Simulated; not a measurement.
Input file for the program:

Input:
```yaml
crystal:
  lattice:
    - [4.4432777547, 0.0, 0.0]
    - [-2.2216388773, 3.8479914116, 0.0]
    - [0.0, 0.0, 7.2715411514]
  atoms:
    - { symbol: Cd, position: [0.6666666667, 0.3333333333, 0.4835784805] }
    - { symbol: Cd, position: [0.0, 0.0, 0.0149503507] }
    - { symbol: Te, position: [0.0, 0.0, 0.628013021] }
    - { symbol: Se, position: [0.6666666667, 0.3333333333, 0.1214681478] }
kpoints:
  mp_grid: { grid: [7, 7, 4] }
  band_path:
    path:
      - [[0.0, 0.0, 0.0], [0.5, 0.0, 0.0], [0.3333333333, 0.3333333333, 0.0], [0.0, 0.0, 0.0], [0.0, 0.0, 0.5], [0.5, 0.0, 0.5], [0.3333333333, 0.3333333333, 0.5], [0.0, 0.0, 0.5]]  # Γ-M-K-Γ-A-L-H-A
      - [[0.5, 0.0, 0.5], [0.5, 0.0, 0.0]]  # L-M
      - [[0.3333333333, 0.3333333333, 0.5], [0.3333333333, 0.3333333333, 0.0]]  # H-K
      - [VBM, CBM]
    npoints: 12
basis: { xc_grid: 2 }
hamiltonian:
  xc: pbesol
  pseudopotentials: { kind: paw }
scf:
  n_extra_bands: 8
  convergence: { dr2_threshold: 0.0000000001 }
  occupations: { method: fixed }
checkpoint: { write: static.run }
output:
  forces: true
  stress: true
  eigenvalues: true
  cutoff_correction: 700 eV
  dos:
    e_range: [-15.0, 12.0]
    de: 0.05
    nscf_kmesh: { grid: [11, 11, 6] }
    projected: { site_lists: { cell: [Cd, Se, Te] } }
```

Output (shortened):

```
Pseudopotential: Cd, paw, valence charge 20
Pseudopotential: Te, paw, valence charge 16
Pseudopotential: Se, paw, valence charge 16
Functional definition: PBEsol
Crystal: 4 atoms, lattice volume = 124.327 Å³
Basis set: ecut = 420 eV, 2443 PW (Γ), exchange–correlation on 60×60×100 points (8 copies of the dense FFT grid, shifted against one another)
Bands: 44, of which v1, the nominal top of the filled ones, is band 36 counted from 1 (35 counted from 0)
Symmetry: 6 space group operations
Space group: P3m1 (ITA 156), of the structure as read, at distance tolerance 5.0e-5 Å
k-points: 28 of 196 (time reversal used)
SCF iter   1: F=—  HF=-28695.677958 eV  |F-HF|=—  |Δ(HF+E_count)|=         —  Δρ=3.99e-3  dr2=2.43e-2  ethr=1.77e-3  ⟨swp⟩=5.0  Hψ=3831  notcnv=0  defer=167
preconditioner: auto → Resta (q_TF=auto, 2.491 Å⁻¹)
SCF iter   2: F=—  HF=-28695.671280 eV  |F-HF|=—  |Δ(HF+E_count)|=   6.68e-3  Δρ=1.55e-3  dr2=4.72e-3  ethr=3.38e-5  ⟨swp⟩=2.0  Hψ=1994  notcnv=0  defer=168
SCF iter   3: F=—  HF=-28695.670500 eV  |F-HF|=—  |Δ(HF+E_count)|=   7.80e-4  Δρ=4.65e-4  dr2=4.42e-4  ethr=6.56e-6  ⟨swp⟩=2.0  Hψ=1698  notcnv=0  defer=168
SCF iter   4: F=—  HF=-28695.670648 eV  |F-HF|=—  |Δ(HF+E_count)|=   1.48e-4  Δρ=1.67e-4  dr2=5.77e-5  ethr=6.14e-7  ⟨swp⟩=2.0  Hψ=1714  notcnv=0  defer=168
SCF iter   5: F=—  HF=-28695.670702 eV  |F-HF|=—  |Δ(HF+E_count)|=   5.35e-5  Δρ=5.80e-5  dr2=7.54e-6  ethr=8.01e-8  ⟨swp⟩=2.0  Hψ=1876  notcnv=0  defer=148
SCF iter   6: F=—  HF=-28695.670713 eV  |F-HF|=—  |Δ(HF+E_count)|=   1.10e-5  Δρ=2.39e-5  dr2=9.45e-7  ethr=1.05e-8  ⟨swp⟩=2.0  Hψ=1943  notcnv=0  defer=103
SCF iter   7: F=—  HF=-28695.670714 eV  |F-HF|=—  |Δ(HF+E_count)|=   1.36e-6  Δρ=1.04e-5  dr2=1.44e-7  ethr=1.31e-9  ⟨swp⟩=2.5  Hψ=1999  notcnv=0  defer=79
SCF iter   8: F=—  HF=-28695.670714 eV  |F-HF|=—  |Δ(HF+E_count)|=   1.99e-7  Δρ=2.75e-6  dr2=1.45e-8  ethr=2.00e-10  ⟨swp⟩=2.0  Hψ=2111  notcnv=0  defer=79
SCF iter  11: F=-28695.670714 eV  HF=-28695.670714 eV  |F-HF|=7.28e-12  |Δ(HF+E_count)|=  3.64e-12  Δρ=1.09e-7  dr2=1.27e-11  ethr=1.00e-12  ⟨swp⟩=12.3  Hψ=6384  notcnv=0
SCF 1 converged in 11 iterations: F = -28695.670714 eV  dr2 = 1.27e-11
NSCF: frozen V_eff on 34 k-points
NSCF: frozen V_eff on 34 k-points
NSCF: frozen V_eff on 29 k-points
NSCF: frozen V_eff on 4 k-points
NSCF: frozen V_eff on 4 k-points
NSCF: frozen V_eff on 4 k-points
NSCF: frozen V_eff on 4 k-points
NSCF: frozen V_eff on 4 k-points
NSCF: frozen V_eff on 4 k-points
NSCF: frozen V_eff on 124 k-points
NSCF: frozen V_eff on 84 k-points
SCF converged after 11 iterations
Free energy (F): -28695.670714 eV
Harris-Foulkes:  -28695.670714 eV  (|F-HF|=7.28e-12)
Internal energy: -28695.670714 eV  (E = F + TS)
E sigma→0 (E₀):  -28695.670714 eV
Estimated correction to a cutoff of 700 eV: -0.005269 eV
Fermi energy:    7.540345 eV
--- Per-component energies (eV) ---
  E_band       = -1689.819676
  E_kinetic    = 1309.166430
  E_local      = -11881.474610  (includes V_loc(G=0)·N_el)
  E_nonlocal   = -827.059348
  E_hartree    = 5797.970978
  E_xc         = -577.049968
  E_vxc        = -643.627502  (∫ρ·V_xc dr)
  E_paw        = -14480.926303  (= ΣΔE_a)
  E_vpaw       = -1242.765804  (= ΣTr[D̂ρ^β])
  E_aug_tail   = -0.000784  (compensation charges beyond the density's cutoff)
  E_ewald      = -8038.364295
  E_core_change = 2.067185  (= ΣΔE_core)
  E_smearing   =  0.000000  (= −TS)
  E_closure    = 0.000000  (closes the sum)
  Σ components = -28695.670714   (vs F -28695.670714, Δ=0.00e0)
  [band-id]    e_kinetic+e_local+e_nonlocal+2·e_hartree+e_vxc+e_vpaw+e_augmentation_tail = -1689.819661   (vs E_band -1689.819676, Δ=1.51e-5)
--- Forces (eV/Å), atoms counted from 1 ---
  atom   1  Cd     0.00000000     0.00000000    -0.00045618
  atom   2  Cd     0.00000000     0.00000000    -0.00008268
  atom   3  Te     0.00000000     0.00000000    -0.00061675
  atom   4  Se     0.00000000     0.00000000     0.00115616
  max |Σ_I F_I| component: 5.47e-7 eV/Å
--- Stress (GPa, compression-positive) ---
        0.003357       0.000000       0.000000
        0.000000       0.003357       0.000000
        0.000000       0.000000       0.004054
  P = ⅓ Tr σ = 0.0036 GPa (0.036 kbar)
--- Band table (eV; the first three rows and the last of 28) ---
  k-point 0: bands = ["-94.5065", "-94.3880", "-55.6144", "-55.5984", "-55.5984", "-55.4878", "-55.4878", "-55.4731", "-39.6799", "-39.6799", "-39.6690", "-39.6690", "-39.6688", "-28.3993", "-28.3905", "-28.3905", "-28.3724", "-28.3724", "-5.2681", "-3.5287", …
  k-point 1: bands = ["-94.5065", "-94.3880", "-55.6144", "-55.5984", "-55.5984", "-55.4878", "-55.4878", "-55.4731", "-39.6799", "-39.6799", "-39.6689", "-39.6689", "-39.6688", "-28.3993", "-28.3905", "-28.3905", "-28.3724", "-28.3724", "-5.2575", "-3.5359", …
  k-point 2: bands = ["-94.5065", "-94.3880", "-55.6144", "-55.5984", "-55.5984", "-55.4878", "-55.4878", "-55.4731", "-39.6799", "-39.6799", "-39.6690", "-39.6690", "-39.6688", "-28.3993", "-28.3905", "-28.3905", "-28.3724", "-28.3724", "-5.2468", "-3.5434", …
  k-point 27: bands = ["-94.5065", "-94.3879", "-55.6143", "-55.5985", "-55.5985", "-55.4879", "-55.4879", "-55.4731", "-39.6800", "-39.6799", "-39.6690", "-39.6689", "-39.6687", "-28.3988", "-28.3908", "-28.3905", "-28.3721", "-28.3718", "-5.0200", …
```

Cost: very roughly 110 core-seconds on shared cores.

The workflow started from a Materials Project entry (that database holds measured and hypothetical structures alike); the Crystallography Open Database copy checked does not list it. Whether it is the stable phase at ambient conditions was not checked. The cell was relaxed with PBEsol under the symmetry of its start; of distortions, only those at the zone centre were tested. Scalar-relativistic: spin–orbit coupling is off unless named, which matters more the heavier the elements.

Potentials: the later of the program's two PAW sets.

The program is a plane-wave DFT code.
